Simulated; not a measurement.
Sheets of one type (P-4m2), r²SCAN+D4 in a plane-wave PAW code; HSE06 gaps on those cells.

| layer | a (Å) | thickness (Å) |
|---|---|---|
| Bi | 6.745 | 2.09 |
| Ge | 5.649 | 0.28 |
| As | 5.332 | 1.52 |
| Sn | (withheld) | (withheld) |
| P | 4.830 | 1.40 |

### Question
Some entries are withheld; supply them.

### Answer

- Sn, a (Å): 6.631
- Sn, thickness (Å): 0.51

All cells were relaxed under the symmetry of their starts (and spin orders); stability against distortions was not tested throughout. Spin–orbit coupling is left out wherever it is not named. Constructed layers (a layer type filled with these elements): Bi, P-4m2 layer; Ge, P-4m2 layer; As, P-4m2 layer; Sn, P-4m2 layer; P, P-4m2 layer.

Potentials: the later of the program's two PAW sets.
